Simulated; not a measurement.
Data:

BeSnN$_{2}$:
```
BeSnN2
1.0
    1.52003     0.87759     4.78840
   -1.52003     0.87759     4.78840
    0.00000    -1.75518     4.78840
Be Sn N
1 1 2
Direct
  0.00000   0.00000   0.00000
  0.50000   0.50000   0.50000
  0.74247   0.74247   0.74247
  0.25753   0.25753   0.25753
```

This is the PBE+D3(BJ)-relaxed structure.

Question: All from PBE+D3(BJ) (plane waves, PAW), unless another level is named. Estimate the gap with spin–orbit coupling.

Answer: 1.62 eV.

Question: Next, the formation energy from the elements (no fitted shifts)?

Answer: 0.14 eV/atom.

Question: What about the smallest direct gap on the standard path?

Answer: 1.77 eV.

Question: Give the electron effective mass.

Answer: 0.32, 0.32, 0.75 mₑ (principal values).

Space group R-3m. The start of the workflow was typed in or built on a structure type; neither database checked (COD, Materials Project) lists it. Its standing as an ambient phase is unchecked. The PBE+D3(BJ) relaxation kept the symmetry of its start; whether a distortion lowers the energy is not shown. The references are the lowest solids computed at this level, not always the standard phases (solids in place of the gases). Scalar-relativistic: spin–orbit coupling is off unless named, which matters more the heavier the elements.

Potentials: the later of the program's two PAW sets.
